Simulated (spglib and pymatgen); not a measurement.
**TiFe: one structure**

Data:

```yaml
crystal:
  lattice:
    - [2.93868, 0.00000, 0.00000]
    - [0.00000, 2.93868, 0.00000]
    - [0.00000, 0.00000, 2.93868]
  atoms:
    - { symbol: Ti, position: [0.00000, 0.00000, 0.00000] }
    - { symbol: Fe, position: [0.50000, 0.50000, 0.50000] }
```

What is the symmetry of this crystal? Give space group, standard cell and sites.

Cubic, point group m-3m, Pearson symbol cP2, CsCl type structure; the primitive cell holds 2 atoms. Sites, in one of the equivalent choices of origin:

Space group Pm-3m (No. 221); a = b = c = 2.939 Å, α = β = γ = 90.00°

```
atom  site  symmetry       x       y       z
----  ----  --------  ------  ------  ------
Ti      1a      m-3m  0.0000  0.0000  0.0000
Fe      1b      m-3m  0.5000  0.5000  0.5000
```

The structure is the DFT-relaxed one (GGA, GGA+U or r2SCAN) of Materials Project entry mp-305. Analysis: spglib and pymatgen, 0.01 Å.
